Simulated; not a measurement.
NbN (space group P-6m2)

```
NbN
1.0
    2.95290     0.00000     0.00000
   -1.47645     2.55728     0.00000
    0.00000     0.00000     2.87640
Nb N
1 1
Direct
  0.66667   0.33333   0.50000
  0.33333   0.66667   0.00000
```

This relaxed cell (volume V₀) is scaled evenly in all directions, its shape held. Symmetry pins the atoms to their sites.

Calculation: r2SCAN (plane waves to 500 eV, PAW, scalar-relativistic). k mesh 18×18×16 (Γ-centred), Fermi-Dirac smearing 0.05 eV. The energy includes the smearing's −TS. With the shape held, the modulus is that of even scaling; a crystal free to change shape is softer. NbN is run without spin polarisation. NbN was relaxed with its symmetry unable to fall. ΔE is measured from the relaxed starting cell. The last digit holds for this mesh only.

```
V (Å³/atom)  ΔE (meV/atom)
-----------  -------------
10.209                45.1
10.317                30.8
10.426                19.3
10.535                10.7
10.643                 4.7
10.752                 1.2
10.860                 0.0
10.969                 1.1
11.078                 4.3
11.186                 9.6
11.295                16.8
11.403                25.8
11.512                36.5
```

Problem. What is the fitted pressure derivative B₀′?

Solution. 4.2.

Problem. What bulk modulus at fixed cell shape B₀ follows from a third-order Birch-Murnaghan fit?

Solution. 332 GPa.

(Under strain, the slope of the energy per volume gives the stress and its curvature an elastic modulus.)
